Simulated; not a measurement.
A starting guess for Mo:

```
CELL_PARAMETERS angstrom
      0.00000     2.91642     2.91642
      2.91642     0.00000     2.91642
      2.91642     2.91642     0.00000
ATOMIC_POSITIONS crystal
  Mo 0.00000 0.00000 0.00000
  Mo 0.25000 0.25000 0.25000
```

Problem. What pressure does the unnamed program at the PBE level (PAW) find here?

Solution. -7.0 GPa.

Problem. Cell and atoms are relaxed under the start's symmetry. What changes?

Solution. The volume shrinks by 7.3 % and the energy changes by -42 meV/atom; space group Fd-3m. Structure at the end of this first relaxation, on a coarse k-mesh:
```
CELL_PARAMETERS angstrom
      0.00000     2.84361     2.84361
      2.84361     0.00000     2.84361
      2.84361     2.84361     0.00000
ATOMIC_POSITIONS crystal
  Mo 0.00000 0.00000 0.00000
  Mo 0.25000 0.25000 0.25000
```

The start of the workflow was typed in or built on a structure type; neither database checked (COD, Materials Project) lists it. It is not the phase usual at ambient conditions (space group No. 229). The cell was relaxed with PBE under the symmetry of its start; its stability against distortions is not shown here. No spin polarisation was allowed.

Potentials: the later of the program's two PAW sets.
